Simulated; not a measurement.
Q: Each is relaxed and computed with DFT-PBEsol with PAW potentials. Which is the only metal?
A. SiC3, P-4m2 (C on 1a, C on 2g, Si on 1c)
B. MgInGaO4, R3m (Pearson symbol hR7)
C. InMo2C, P6_3/mmc (In on 2d, Mo on 4f, C on 2a)
D. MgIn2O4, spinel

A: C, InMo2C, P6_3/mmc (In on 2d, Mo on 4f, C on 2a). InMo2C: metal; SiC3: gap 1.15 eV (indirect); MgIn2O4: gap 1.92 eV (direct); MgInGaO4: gap 2.07 eV (indirect). Constructed cells (a structure type filled with these elements, in neither database checked): MgInGaO4, R3m (Pearson symbol hR7). Built on a structure type that need not be the filed one of that space group: MgIn2O4, spinel. Typed or built starts, not in the databases checked: InMo2C, P6_3/mmc (In on 2d, Mo on 4f, C on 2a); SiC3, P-4m2 (C on 1a, C on 2g, Si on 1c). Standing as an ambient phase not checked: MgIn2O4, spinel. All cells were relaxed under the symmetry of their starts (and spin orders); stability against distortions was not tested throughout. Rows with no word on spin ran without spin polarisation. Scalar-relativistic: spin–orbit coupling is off unless named, which matters more the heavier the elements.

Potentials: the earlier of the program's two PAW sets. The files were generated under PBE; for other functionals the program regenerates the frozen cores, and for LDA and PBEsol the local potential too.
